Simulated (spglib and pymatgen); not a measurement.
Total pair distribution g(r) of the ideal crystal, all pairs weighted alike, broadened by a Gaussian of σ = 0.08 Å:

(r (Å), g(r)): (1.7, 0.00); (1.8, 0.03); (1.9, 0.64); (2.0, 3.50); (2.1, 4.16); (2.2, 1.07); (2.3, 0.06); (2.4, 0.00); (2.5, 0.00); (2.6, 0.04); (2.7, 0.42); (2.8, 1.24); (2.9, 2.40); (3.0, 3.27); (3.1, 1.69); (3.2, 0.65); (3.3, 0.58); (3.4, 0.16); (3.5, 0.02); (3.6, 0.23); (3.7, 1.36); (3.8, 1.71); (3.9, 0.47); (4.0, 0.40); (4.1, 1.27); (4.2, 0.93); (4.3, 0.15); (4.4, 0.06); (4.5, 0.81); (4.6, 2.57); (4.7, 2.19); (4.8, 0.80); (4.9, 0.54); (5.0, 1.48); (5.1, 2.14); (5.2, 2.00); (5.3, 2.02); (5.4, 0.84); (5.5, 0.08); (5.6, 0.01); (5.7, 0.22); (5.8, 0.86); (5.9, 0.74); (6.0, 0.18)

Question: To which candidate does the pair distribution belong?
A. TiN, Fm-3m (No. 225), a = b = c = 4.2412 Å, α = β = γ = 90.00°
B. Ti2N, I4₁/amd, origin choice 1 (No. 141), a = b = 4.1374 Å, c = 8.8546 Å, α = β = γ = 90.00°
C. Ti2N, P4₂/mnm (No. 136), a = b = 4.9423 Å, c = 3.0297 Å, α = β = γ = 90.00°

Answer: B, Ti2N, I4₁/amd, origin choice 1 (No. 141), a = b = 4.1374 Å, c = 8.8546 Å, α = β = γ = 90.00°

Other candidates: Ti2N, DFT-relaxed, Materials Project mp-8282; TiN, DFT-relaxed, Materials Project mp-492.

Coordinates from mp-7790 of the Materials Project (computed, not measured). By spglib and pymatgen, symprec 0.01 Å.
